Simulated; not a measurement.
An input:

Input:
```yaml
crystal:
  lattice:
    - [0.0, 3.2142650553, 3.2142650553]
    - [3.2142650553, 0.0, 3.2142650553]
    - [3.2142650553, 3.2142650553, 0.0]
  atoms:
    - { symbol: Ba, position: [0.0, 0.0, 0.0] }
    - { symbol: S, position: [0.5, 0.5, 0.5] }
kpoints:
  mp_grid: { grid: [8, 8, 8] }
  band_path:
    path:
      - [[0.0, 0.0, 0.0], [0.5, 0.0, 0.5], [0.625, 0.25, 0.625]]  # Γ-X-U
      - [[0.375, 0.375, 0.75], [0.0, 0.0, 0.0], [0.5, 0.5, 0.5], [0.5, 0.25, 0.75], [0.5, 0.0, 0.5]]  # K-Γ-L-W-X
      - [VBM, CBM]
    npoints: 18
basis: { xc_grid: 2 }
hamiltonian:
  xc: pbe
  pseudopotentials: { kind: paw }
scf:
  n_extra_bands: 8
  convergence: { dr2_threshold: 0.0000000001 }
  occupations: { method: fixed }
checkpoint: { write: static.run }
output:
  forces: true
  stress: true
  eigenvalues: true
  cutoff_correction: 700 eV
  dos:
    e_range: [-15.0, 12.0]
    de: 0.05
    nscf_kmesh: { grid: [11, 11, 11] }
    projected: { site_lists: { cell: [Ba, S] } }
```

Task: How many symmetry operations and irreducible k-points will the run report?

Result: 48 operations, 29 of 512 k-points.

Task: With a cutoff of 420 eV, how many plane waves at Γ?

Result: 1291.

It took about 11 core-seconds (a rough figure) on shared server cores.

Space group Fm-3m (rock salt). The cell was relaxed with PBE under the symmetry of its start. Scalar-relativistic: spin–orbit coupling is off unless named, which matters more the heavier the elements.

Potentials: the later of the program's two PAW sets.

The program is a plane-wave DFT code.
